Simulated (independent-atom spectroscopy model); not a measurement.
## Angle-resolved photoemission from 6.3 nm Nb₂O₅ on MgO

Calculated: angle-resolved photoelectron peak ratio of a uniform film on a substrate, with effective attenuation lengths from TPP-2M inelastic mean free paths (nominal band gaps) corrected for elastic scattering by the single-scattering albedo, Dirac-Hartree-Slater cross sections, magic-angle geometry in the dipole approximation. Angles are from the surface normal. Film Nb₂O₅ (4.37 g/cm³) on MgO (3.58 g/cm³), photon energy 5414.7 eV, peaks Nb 2p3/2 (film) and Mg 1s (substrate).

Attenuation lengths: 4.57 nm for the film peak in the film, 5.94 nm for the substrate peak in the film and 7.19 nm in the substrate.

The ratio is R = R∞·[1 − exp(−d/(L_f cos θ))]/exp(−d/(L_s cos θ)), with L_f and L_s the first two lengths and R∞ = 1.238 the ratio of the bulk signals, which holds the third.

```csv
emission angle (°),film/substrate ratio
0,2.68
10,2.74
20,2.95
30,3.36
40,4.13
45,4.76
50,5.70
55,7.16
```
